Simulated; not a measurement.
SiRu (P2_13), relaxed with PBEsol (plane waves, PAW): a = b = c = 4.6896 Å, α = β = γ = 90.00°.

```
Property                         Result
-------------------------------  ------
gap (eV)                           0.22
ΔH_f (eV/atom)                    -0.71
B₀ by P(V) fit (GPa)                230
electron conductivity mass (mₑ)    0.91
```

### Question
The same phase is relaxed and computed with r²SCAN in the same code. What are the cell and these values now?

### Answer
a = b = c = 4.7047 Å, α = β = γ = 90.00°.

* **gap (eV)**: 0.29
* **ΔH_f (eV/atom)**: -0.66
* **B₀ by P(V) fit (GPa)**: 222
* **electron conductivity mass (mₑ)**: 1.0

All cells were relaxed under the symmetry of their starts (and spin orders); stability against distortions was not tested throughout. Rows with no word on spin ran without spin polarisation. Scalar-relativistic: spin–orbit coupling is off unless named, which matters more the heavier the elements.

Potentials: the later of the program's two PAW sets.

The program is a plane-wave DFT code.

Formation energies count from the lowest solids of the elements computed at the same level, not from gases.
